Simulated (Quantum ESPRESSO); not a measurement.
Field gradients of NaLi(BH$_{4}$)$_{2}$ from the PAW reconstruction of the field gradient on a scalar-relativistic PBE ground state (a modified build of Quantum ESPRESSO, JTH datasets). The input of pw.x:

```
&CONTROL
  calculation = 'scf'
  prefix = 'x'
  pseudo_dir = './pseudo'
  outdir = './out'
  tprnfor = .true.
/
&SYSTEM
  ibrav = 0
  nat = 12
  ntyp = 4
  ecutwfc = 60
  ecutrho = 240
  occupations = 'fixed'
  nbnd = 17
/
&ELECTRONS
  conv_thr = 1e-11
/
ATOMIC_SPECIES
Li 6.940 Li.GGA_PBE-JTH.UPF
Na 22.990 Na.GGA_PBE-JTH.UPF
B 10.810 B.GGA_PBE-JTH.UPF
H 1.008 H.GGA_PBE-JTH.UPF
CELL_PARAMETERS angstrom
    4.280688082000     0.000000000000     0.000000000000
    0.000000000000     4.280688082000     0.000000000000
    0.000000000000     0.000000000000     5.569704490000
ATOMIC_POSITIONS crystal
Li     0.500000000000     0.500000000000     0.500000000000
Na     0.000000000000     0.000000000000     0.000000000000
B      0.500000000000     0.500000000000     0.000000000000
B      0.000000000000     0.000000000000     0.500000000000
H      0.989244203200     0.236154646600     0.376169134700
H      0.236154646600     0.010755796800     0.623830865300
H      0.010755796800     0.763845353400     0.376169134700
H      0.763845353400     0.989244203200     0.623830865300
H      0.493059415300     0.266301888100     0.126761535400
H      0.733698111900     0.493059415300     0.873238464600
H      0.506940584700     0.733698111900     0.126761535400
H      0.266301888100     0.506940584700     0.873238464600
K_POINTS automatic
5 5 4 0 0 0
```
The cell was made here from a computed Materials Project entry: one of 2 Na replaced by Li, cell and atoms relaxed (PBE without dispersion, pw.x of Quantum ESPRESSO, symmetry kept). The parent is NaBH4 in P-42₁c; whether this form has been observed was not checked. The swapped cell is a model, not a known phase. Stability against distortions was not tested.

Vzz is the sum of three terms, each taken along its main axis: the smooth valence density, the ions (nucleus and frozen core) with the augmentation charges of all other spheres, and the all-electron minus smooth density in the atom's own sphere. The split hangs on the datasets.  Cores are frozen. Against all-electron runs on small test molecules, this scheme's |Vzz| missed by −3 to +1 % on H. Na had no test against all-electron runs.

| site | smooth valence density | ions and other spheres | own sphere | Vzz (a.u.) |
|---|---|---|---|---|
| Na (atom 2) | -0.023 | 0.018 | [?] | [?] |
| H1 (atoms 5, 6, 7, 8) | -0.294 | 0.472 | [?] | [?] |
| H2 (atoms 9, 10, 11, 12) | -0.274 | 0.452 | [?] | [?] |

Problem. Fill in the missing entries.

Solution. 
- Na (atom 2), own sphere: -0.079
- Na (atom 2), Vzz (a.u.): -0.084
- H1 (atoms 5, 6, 7, 8), own sphere: -0.001
- H1 (atoms 5, 6, 7, 8), Vzz (a.u.): 0.178
- H2 (atoms 9, 10, 11, 12), own sphere: -0.001
- H2 (atoms 9, 10, 11, 12), Vzz (a.u.): 0.177
